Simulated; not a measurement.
Ga$_{2}$O$_{3}$ in space group C2/m (No. 12; Pearson symbol mS20) under volume change, plane-wave PAW r²SCAN, shape and atoms relaxed at each volume.

| V (Å³/atom) | E − E(relaxed) (meV/atom) | P (GPa) | gap on the k-mesh (eV) |
|---|---|---|---|
| 9.560 | 54.8 | 19.31 | 3.81 |
| 9.875 | 23.4 | 12.45 | 3.55 |
| 10.190 | 5.6 | 5.82 | 3.28 |
| 10.505 | 0.0 | -0.01 | 3.03 |
| 10.821 | ? | ? | ? |
| 11.136 | 19.5 | -9.45 | 2.56 |
| 11.451 | ? | ? | ? |

Complete the blanks.


- 11.451, E − E(relaxed) (meV/atom): 41.9
- 11.451, P (GPa): -13.19
- 11.451, gap on the k-mesh (eV): 2.34
- 10.821, E − E(relaxed) (meV/atom): 5.1
- 10.821, P (GPa): -5.08
- 10.821, gap on the k-mesh (eV): 2.79

What does a third-order Birch–Murnaghan fit give for V₀, B₀ and B′?

V₀ = 10.51 Å³/atom, B₀ = 178 GPa, B′ = 3.1.

How does the gap respond to pressure near equilibrium?

dE_g/d ln V ≈ -8.2 eV, so dE_g/dP = −(dE_g/d ln V)/B₀ ≈ 46 meV/GPa (for the gap sampled on this mesh).

The r²SCAN relaxation kept the symmetry of its start. Scalar-relativistic: spin–orbit coupling is off unless named, which matters more the heavier the elements.

Potentials: the later of the program's two PAW sets.
